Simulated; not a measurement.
An input:

Input:
```yaml
crystal:
  lattice:
    - [0.0, 2.09757, 2.09757]
    - [2.09757, 0.0, 2.09757]
    - [2.09757, 2.09757, 0.0]
  atoms:
    - { symbol: P, position: [0.0, 0.0, 0.0] }
    - { symbol: B, position: [0.5, 0.5, 0.5] }
kpoints:
  mp_grid: { grid: [10, 10, 10] }
basis: { xc_grid: 2 }
hamiltonian:
  xc: pbe
  pseudopotentials: { kind: paw }
scf:
  occupations: { method: gaussian, width: 0.05 }
relax:
  f_tol: 0.02
  max_steps: 150
  cell: {}
output: { eigenvalues: true }
```

Task: How many symmetry operations and irreducible k-points will the run report?

Result: 48 operations, 47 of 1000 k-points.

Task: With a cutoff of 420 eV, how many plane waves at Γ in the starting cell, before it relaxes?

Result: 339.

It took very roughly 6 core-seconds on shared server cores.

Space group Fm-3m (rock salt). The start of the workflow was typed in or built on a structure type; neither database checked (COD, Materials Project) lists it. It is not the phase usual at ambient conditions (space group No. 216). The cell was relaxed with PBE under the symmetry of its start; its stability against distortions is not shown here. Its formation energy is positive at this level, so this phase is unstable against separation into the elements.

Potentials: the later of the program's two PAW sets.

The program is a plane-wave DFT code.
